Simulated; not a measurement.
SiGe₃:
```
SiGe3
1.0
    3.96655     0.00000     0.00000
    0.00000     3.96655     0.00000
    0.00000     0.00000     5.59420
Si Ge
1 3
Cartesian
  0.00000   0.00000   0.00000
  1.98327   0.00000   1.36547
  1.98327   1.98327   2.79710
  0.00000   1.98327   4.22873
```

Relaxed with PBEsol. Special points in fractions of this cell's reciprocal vectors: Γ (0.000, 0.000, 0.000); X (0.000, 0.500, 0.000); M (0.500, 0.500, 0.000); Z (0.000, 0.000, 0.500); R (0.000, 0.500, 0.500); A (0.500, 0.500, 0.500).

Question: List the band energies nearest the valence-band maximum at these points for plane-wave PAW PBEsol with spin–orbit coupling.

Answer: In eV from the valence-band maximum; about four levels below and three above (degenerate sets whole), none deeper than 8.9 eV; points with the same levels are listed once.

```csv
k,below,above
Γ,-0.03 -0.03 0.00 0.00,0.52 0.52 0.53 0.53
X,-1.72 -1.72 -1.42 -1.42,1.80 1.80 2.12 2.12
M,-3.08 -3.08 -3.04 -3.04,0.33 0.33 0.51 0.51
Z,-1.98 -1.98 -1.95 -1.95,0.66 0.66 1.06 1.06
R,-1.40 -1.40 -1.24 -1.24,0.14 0.14 0.60 0.60
A,-3.97 -3.97 -3.96 -3.96,4.13 4.13 4.19 4.19
```

Space group P-4m2. The start of the workflow was typed in or built on a structure type; neither database checked (COD, Materials Project) lists it. Whether it is the stable phase at ambient conditions was not checked. The PBEsol relaxation kept the symmetry of its start; of distortions, only those at the zone centre were tested.

Potentials: the earlier of the program's two PAW sets. The files were generated under PBE; for other functionals the program regenerates the frozen cores, and for LDA and PBEsol the local potential too.
